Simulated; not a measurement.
An input:

Input:
```yaml
crystal:
  lattice:
    - [3.12, -2.24, 0.0]
    - [3.12, 2.24, 0.0]
    - [0.0, 0.0, 8.26]
  atoms:
    - { symbol: Cl, position: [0.63, 0.37, 0.4] }
    - { symbol: Cl, position: [0.87, 0.13, 0.9] }
    - { symbol: Cl, position: [0.13, 0.87, 0.1] }
    - { symbol: Cl, position: [0.37, 0.63, 0.6] }
kpoints:
  mp_grid: { grid: [7, 7, 3] }
hamiltonian:
  xc: r2scan
  pseudopotentials: { kind: paw }
scf:
  occupations: { method: gaussian, width: 0.05 }
relax:
  f_tol: 0.02
  max_steps: 150
  cell: {}
output: { eigenvalues: true }
```

Problem. How many symmetry operations and irreducible k-points will the run report?

Solution. 8 operations, 32 of 147 k-points.

Problem. With a cutoff of 500 eV, how many plane waves at Γ?

Solution. 2913.

It took around 110 core-seconds (rough) on shared server cores.

Space group Cmce (molecular I2 type). The r²SCAN relaxation kept the symmetry of its start. The substance is a gas or liquid at ambient conditions; this is its low-temperature solid. A crystal of weakly bound units computed without a dispersion correction: the cell and the soft elastic constants depend strongly on that.

Potentials: the later of the program's two PAW sets.

The program is a plane-wave DFT code.
